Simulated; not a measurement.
# SCF settings study, TaAgO₃

System: TaAgO₃, a measured crystal structure (space group R3c); the cell holds 10 atoms. Sizeable forces remain on the atoms, so the positions aren't those of the computed minimum. Source: COD entry 8103400; the sample's temperature and pressure aren't taken into account, and it need not be the stable phase.

```xyz
10
Lattice="2.7641 1.5958 4.5720 -2.7641 1.5958 4.5720 0.0000 -3.1917 4.5720" Properties=species:S:1:pos:R:3 pbc="T T T"
Ta    0.0000    0.0000    0.0000
Ta    0.0000    0.0000    6.8580
O     0.3038   -1.6423    5.7012
O    -1.5741    0.5581    5.7012
O     1.2704    1.0842    5.7012
O     1.4937   -0.5116    7.9872
O    -0.3038    1.5494    7.9872
O    -1.1899   -1.0378    7.9872
Ag    0.0000    0.0000   10.2979
Ag    0.0000    0.0000    3.4400
```

Atoms are numbered from 1 in the order listed.

The calculation used DFT, LDA, PAW, plane waves, scalar-relativistic.

- Plane-wave cutoff: 420 eV
- k-point mesh: 4×4×4 (Γ-centred)
- Occupations: Fermi–Dirac smearing, 0.02 eV
- Spin: off

The starting density is a sum of atomic densities corrected by a trained network, so it is already close to self-consistency.

Gaps of semilocal functionals run low against measured ones.

Launched as:
```sh
dft run input.yaml --threads 2 --pin off --max-ram 5120MiB --backend cpu --events-out ev --progress --plain --runs-dir out
```

Machine: 2 threads of Intel(R) Xeon(R) Processor @ 2.50GHz (Skylake/Cascade Lake), with other jobs on the host.

One run per row. The search for lower states is off throughout, and rows that name a mixer don't switch to direct minimisation unless they say so. “A, then B” is a new run with the settings A changed by B. Counts include iterations that the program adds to test a close or to solve more bands, and some failed runs stop two short of their limit.

| settings | iteration limit | outcome | wall time (s) | result against the default run |
| --- | --- | --- | --- | --- |
| default SCF settings | default | converged in 7 iterations | 10 | reference |
| linear mixing, β 0.2, Kerker | 100 | converged in 49 iterations | 23 | the same free energy |
| one k-point (Gamma), no switch to direct minimisation | 100 | converged in 8 iterations | 1.9 | free energy shifted by +499 meV/atom, forces change by up to 2.164 eV/Å, pressure -3.7 GPa against -5.6 |
| linear mixing, β 0.05, no preconditioner | 100 | not converged after 100 iterations | 43 | slow |
| linear mixing, β 0.05, no preconditioner, then iteration limit raised to 200 | 200 | converged in 108 iterations | 47 | the same free energy |
| linear mixing, β 0.05, no preconditioner, then a switch to direct minimisation allowed after 20 iterations, with a limit of 100 | 100 | converged in 24 iterations | 27 | the same free energy |
| linear mixing, β 0.05, no preconditioner, then Kerker preconditioner added | 100 | not converged after 100 iterations | 42 | slow |
| linear mixing, β 0.05, no preconditioner, then β raised to 0.5 | 100 | converged in 90 iterations | 56 | the same free energy |
| MSR1 mixing, preconditioner Resta | 100 | converged in 7 iterations | 7.4 | the same free energy |
| fixed occupations | 100 | converged in 7 iterations | 7.8 | free energy unchanged, zero-width estimate unchanged |
| direct minimisation | 150 | converged in 6 iterations | 26 | the same free energy |
| Gaussian smearing, width 0.5 eV | 100 | converged in 7 iterations | 6.8 | free energy unchanged, zero-width estimate shifted by +0.1 meV/atom, forces change by up to 0.001 eV/Å |
| Broyden, β 1.0, history 2, no preconditioner | 100 | converged in 14 iterations | 12 | the same free energy |
| MSR1 mixing, preconditioner Kerker | 100 | converged in 7 iterations | 7.4 | the same free energy |

With the default settings (MSR1 mixing, preconditioner Resta) the run converges, with a gap of 1.97 eV on the k-mesh. At the default threshold and band count the same state takes 6 iterations at best (“direct minimisation”) and 108 at worst (“linear mixing, β 0.05, no preconditioner, then iteration limit raised to 200”). 2 of 14 runs gave no result.
